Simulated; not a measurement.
Consider the following.

KZnF3:
```cif
data_F3KZn
_chemical_formula_sum 'K1 Zn1 F3'
_space_group_name_H-M_alt 'P 1'
_space_group_IT_number 1
_cell_length_a 4.05217
_cell_length_b 4.05217
_cell_length_c 4.05217
_cell_angle_alpha 90.000
_cell_angle_beta 90.000
_cell_angle_gamma 90.000
loop_
_space_group_symop_operation_xyz
  'x, y, z'
loop_
_atom_site_label
_atom_site_type_symbol
_atom_site_fract_x
_atom_site_fract_y
_atom_site_fract_z
_atom_site_occupancy
K1 K 0.00000 0.00000 0.00000 1
Zn1 Zn 0.50000 0.50000 0.50000 1
F1 F 0.50000 0.50000 0.00000 1
F2 F 0.00000 0.50000 0.50000 1
F3 F 0.50000 0.00000 0.50000 1
```

This is the PBEsol-relaxed structure.

Problem. All from PBEsol (plane waves, PAW), unless another level is named. Predict the electronic dielectric constant ε∞ (DFPT).

Solution. 2.43.

Problem. Next, the Born charges (a third of the trace)?

Solution. K +1.20, Zn +2.32, F -1.17 e.

Space group Pm-3m (cubic perovskite). The PBEsol relaxation kept the symmetry of its start.

Potentials: the later of the program's two PAW sets.
